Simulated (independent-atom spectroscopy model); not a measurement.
## LaAl₃Au: photoelectron survey

Material: LaAl₃Au, density 6.662 g/cm³ (from a DFT-relaxed cell). Peak areas are calculated for a homogeneous solid (computed cross sections, dipole angular factors, TPP-2M paths, tabulated binding energies of the elements, no chemical shifts). The TPP-2M gap parameter is set to 0, which shortens the paths if the solid is an insulator. At this photon energy non-dipole terms are ignored and TPP-2M is extrapolated. Listed are full shells bound by more than 14 eV, with kinetic energy above 150 eV and area above 1 % of the strongest (a doublet is listed only if both partners pass the cuts on binding and kinetic energy, and then whole if its stronger partner passes 1 %); Auger lines and the 2s levels of N, O and F are left out, and shallow levels are bands in real solids.

Conditions: photon energy 9251.7 eV, 54.7° between source and analyser.

| binding energy (eV) | assignment | relative intensity |
| --- | --- | --- |
| 16.8 | La 5p3/2 | 1.1 |
| 19.3 | La 5p1/2 | 0.65 |
| 57.2 | Au 5p3/2 | 4.3 |
| 74.2 | Au 5p1/2 | 2.7 |
| 83.9 | Au 4f7/2 | 1.5 |
| 87.6 | Au 4f5/2 | 1.3 |
| 102.5 | La 4d5/2 | 2.0 |
| 105.3 | La 4d3/2 | 1.5 |
| 107.2 | Au 5s | 2.7 |
| 117.8 | Al 2s | 2.6 |
| 196.0 | La 4p3/2 | 6.9 |
| 205.8 | La 4p1/2 | 4.1 |
| 274.7 | La 4s | 5.2 |
| 335.1 | Au 4d5/2 | 15.6 |
| 353.2 | Au 4d3/2 | 12.0 |
| 546.3 | Au 4p3/2 | 24.2 |
| 642.7 | Au 4p1/2 | 14.3 |
| 762.1 | Au 4s | 12.4 |
| 836.0 | La 3d5/2 | 9.9 |
| 853.0 | La 3d3/2 | 7.3 |
| 1128.0 | La 3p3/2 | 30.1 |
| 1209.0 | La 3p1/2 | 17.5 |
| 1362.0 | La 3s | 20.0 |
| 1559.0 | Al 1s | 35.2 |
| 2206.0 | Au 3d5/2 | 63.4 |
| 2291.0 | Au 3d3/2 | 48.0 |
| 2743.0 | Au 3p3/2 | 82.1 |
| 3148.0 | Au 3p1/2 | 44.6 |
| 3425.0 | Au 3s | 33.1 |
| 5483.0 | La 2p3/2 | 100.0 |
| 5891.0 | La 2p1/2 | 54.2 |
| 6266.0 | La 2s | 40.5 |

Question: How do the shares of the listed intensity compare with the atomic fractions?

Answer: Au: 51.7 % of the intensity, 20.0 % of the atoms; La: 42.9 % of the intensity, 20.0 % of the atoms; Al: 5.4 % of the intensity, 60.0 % of the atoms. Subshell cross sections and mean free paths differ from peak to peak.
